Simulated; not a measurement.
Rb2NaFeF6 in space group Fm-3m (No. 225; Rb on 8c, Na on 4b, Fe on 4a, F on 24e) under volume change, r²SCAN (plane waves, PAW), atoms relaxed at each volume in a fixed cubic cell.

```csv
V (Å³/atom),E − E(relaxed) (meV/atom),P (GPa),gap on the k-mesh (eV)
13.670,22.5,5.89,2.74
14.121,9.3,3.55,2.77
14.571,(withheld),(withheld),(withheld)
15.022,0.0,0.01,2.81
15.473,1.9,-1.29,2.83
15.923,(withheld),(withheld),(withheld)
16.374,14.9,-3.23,2.86
```

Task: Complete the blanks.

Result: 
- 15.923, E − E(relaxed) (meV/atom): 7.0
- 15.923, P (GPa): -2.34
- 15.923, gap on the k-mesh (eV): 2.85
- 14.571, E − E(relaxed) (meV/atom): 2.2
- 14.571, P (GPa): 1.60
- 14.571, gap on the k-mesh (eV): 2.79

Task: What does a third-order Birch–Murnaghan fit give for V₀, B₀ and B′?

Result: V₀ = 15.03 Å³/atom, B₀ = 47.8 GPa, B′ = 5.6.

Task: How does the gap respond to pressure near equilibrium?

Result: dE_g/d ln V ≈ 0.7 eV, so dE_g/dP = −(dE_g/d ln V)/B₀ ≈ -14 meV/GPa (for the gap sampled on this mesh).

The first step of the workflow began from a Materials Project structure, measured or hypothetical; the Crystallography Open Database files this formula in space group No. 225, but the cells were not matched. Whether it is the stable phase at ambient conditions was not checked. The cell was relaxed with r²SCAN under the symmetry of its start; its stability against distortions is not shown here. Spin order of the final state: ferromagnetic, chosen from 3 collinear starts compared on coarse meshes (ties went to the first, and starts can fall back to one state), not a proven ground state. Other orbital occupations within this spin state were not tried. No Hubbard U is applied. Scalar-relativistic: spin–orbit coupling is off unless named, which matters more the heavier the elements.

Potentials: the later of the program's two PAW sets.
